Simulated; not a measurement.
A generated cell, not matched to a known phase here, of MgBe3S4: Pmmm (No. 47), oP8; a = 3.351 Å, b = 4.874 Å, c = 6.786 Å, α = β = γ = 90.00°; S 2q (0.000, 0.000, 0.276); S 1h (0.500, 0.500, 0.500); S 1f (0.500, 0.500, 0.000); Be 2r (0.000, 0.500, 0.262); Be 1d (0.500, 0.000, 0.500); Mg 1b (0.500, 0.000, 0.000). All values below come from PBE (plane waves to 420 eV, PAW, scalar-relativistic). Element references, the lowest calculated here: Be (P6₃/mmc), S (Fddd), Mg (P6₃/mmc).

Problem. What is the computed formation energy of this Pmmm form of MgBe3S4 from the elements (PBE)?

Solution. -0.68 eV/atom.

A lower structure of this composition may exist.

Static energies, no anion corrections, no zero-point energy. Values are rounded to 0.01 eV/atom. Not shown to be the ambient phase of their composition (a lower form may be missing, and a cell relaxed within its start's symmetry can be a saddle point): MgBe3S4 (Pmmm). The compounds carry no spin polarisation.
